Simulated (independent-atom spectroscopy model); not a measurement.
## Microprobe k-ratios of Mo₂N

Material: Mo₂N, density 9.692 g/cm³ (from a cell in the Crystallography Open Database). k-ratios are calculated against notional pure-element standards by Monte Carlo with 8000 tracks; absorption is included, secondary fluorescence is not, and H to Be give no line. Absorption of lines under 1 keV comes from tables that are poor there, so their k-ratios are uncertain by tens of per cent; lines near an edge of the matrix are ill-defined too.

Input settings:

```yaml
task: "epma"
elements: ["Mo", "N"]
counts: [2, 1]
density: 9.692   # g/cm^3
beam_energy: 15.0   # keV
take_off_angle: 40   # deg
```

Beam 15 keV at normal incidence, take-off angle 40°.

```tsv
line	mass share (%)	k-ratio	k / mass fraction	escaping fraction	mean depth (nm)
Mo Lα	93.2	0.909	0.98	0.85	170
N Kα	6.8	0.0122	0.18	0.08	200
```

Run: 0.65 s of CPU time on 1 thread of Intel(R) Xeon(R) Processor @ 2.60GHz (shared host), peak memory 0.87 GiB. The time includes the standards where they had not yet been cached.
